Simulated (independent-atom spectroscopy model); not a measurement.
## PrCoGe: ion backscattering

Material: PrCoGe, density 7.666 g/cm³ (from a cell in the Crystallography Open Database). Simulated ion backscattering from a thin film (Rutherford cross sections with L'Ecuyer screening, mean atomic weights, no energy loss or resonances); ideal resolution, and atoms about as light as the ion give no peak.

Conditions: 2 MeV ⁷Li ions, scattering angle 120°.

| energy (keV) | assignment | relative intensity | kinematic factor | cross section (b/sr) |
| --- | --- | --- | --- | --- |
| 1397 | Co | 20.9 | 0.6983 | 3.69 |
| 1495 | Ge | 29.5 | 0.7477 | 5.21 |
| 1722 | Pr | 100.0 | 0.8611 | 17.7 |

Problem. How do the shares of the listed intensity compare with the atomic fractions?

Solution. Pr: 66.5 % of the intensity, 33.3 % of the atoms; Ge: 19.6 % of the intensity, 33.3 % of the atoms; Co: 13.9 % of the intensity, 33.3 % of the atoms. The Rutherford cross section grows roughly as Z².
